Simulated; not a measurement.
Consider the following.

CdTe:
```yaml
crystal:
  lattice:
    - [4.63961, 0.00000, 0.00000]
    - [-2.31981, 4.01802, 0.00000]
    - [0.00000, 0.00000, 7.59499]
  atoms:
    - { symbol: Cd, position: [0.33333, 0.66667, 0.00015] }
    - { symbol: Cd, position: [0.66667, 0.33333, 0.50015] }
    - { symbol: Te, position: [0.33333, 0.66667, 0.37485] }
    - { symbol: Te, position: [0.66667, 0.33333, 0.87485] }
```

This is the HSE06-relaxed structure.

Task: All from plane-wave PAW HSE06, unless another level is named. Estimate the Bader charges.

Result: Cd +0.64, Te -0.64 e.

Space group P6_3mc (wurtzite). The workflow started from a Materials Project entry (that database holds measured and hypothetical structures alike); the Crystallography Open Database copy checked does not list it. It is not the phase usual at ambient conditions (space group No. 216). The cell was relaxed with HSE06 under the symmetry of its start; its stability against distortions is not shown here. Scalar-relativistic: spin–orbit coupling is off unless named, which matters more the heavier the elements.

Potentials: the earlier of the program's two PAW sets. The files were generated under PBE; for other functionals the program regenerates the frozen cores, and for LDA and PBEsol the local potential too.
